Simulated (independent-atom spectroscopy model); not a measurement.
Calculated for a thin film: kinematic factor at the mean atomic weight, Rutherford cross section in the laboratory frame with L'Ecuyer screening, area = atoms × cross section. Energy loss, isotope splitting and nuclear resonances are left out, resolution is ideal, and atoms about as light as the ion give no peak. Conditions: 2 MeV ⁴He ions, scattering angle 120°.

Task: Which composition gives this spectrum?

```
energy (keV)  relative intensity
         704                 1.5
        1612                 8.0
        1854               100.0
```

In this model the signal per atom, relative to the largest, is 0.00755 for the peak at 704, 0.161 for the peak at 1612, 1.00 for the peak at 1854.

A. Tb₂Fe₁₇C₃
B. Tb₂FeC₄
C. TbFeC₂
D. Tb₂Fe₁₇C

Result: B. Assignments: 704 C, 1612 Fe, 1854 Tb. Intensity over signal per atom gives C 1.5/0.00755 ≈ 200, Fe 8.0/0.161 ≈ 50, Tb 100.0/1.00 ≈ 100, in the ratio 4 : 1 : 2.
